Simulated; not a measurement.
Task: Each is relaxed and computed with an electronic-structure code at the r²SCAN level (PAW). Which is the only metal?
(A) Cu2SiSe3, Cc (Pearson symbol mS24)
(B) TiCuSi, Pnma (Ti on 4c, Si on 4c, Cu on 4c)
(C) SiC, zinc blende
(D) K2NaCuF6, Fm-3m (K on 8c, Na on 4b, Cu on 4a, F on 24e)

Result: B, TiCuSi, Pnma (Ti on 4c, Si on 4c, Cu on 4c). TiCuSi: metal; Cu2SiSe3: gap 0.68 eV (direct); SiC: gap 1.71 eV (indirect); K2NaCuF6: gap 2.03 eV. Spin orders computed, not proven ground states: K2NaCuF6, Fm-3m (K on 8c, Na on 4b, Cu on 4a, F on 24e) ferromagnetic. Standing as an ambient phase not checked: TiCuSi, Pnma (Ti on 4c, Si on 4c, Cu on 4c); Cu2SiSe3, Cc (Pearson symbol mS24); K2NaCuF6, Fm-3m (K on 8c, Na on 4b, Cu on 4a, F on 24e). Perhaps ordered models of mixed-site phases: Cu2SiSe3, Cc (Pearson symbol mS24). All cells were relaxed under the symmetry of their starts (and spin orders); stability against distortions was not tested throughout. Rows with no word on spin ran without spin polarisation. No Hubbard U is applied. Spin–orbit coupling is left out wherever it is not named.

Potentials: the later of the program's two PAW sets.
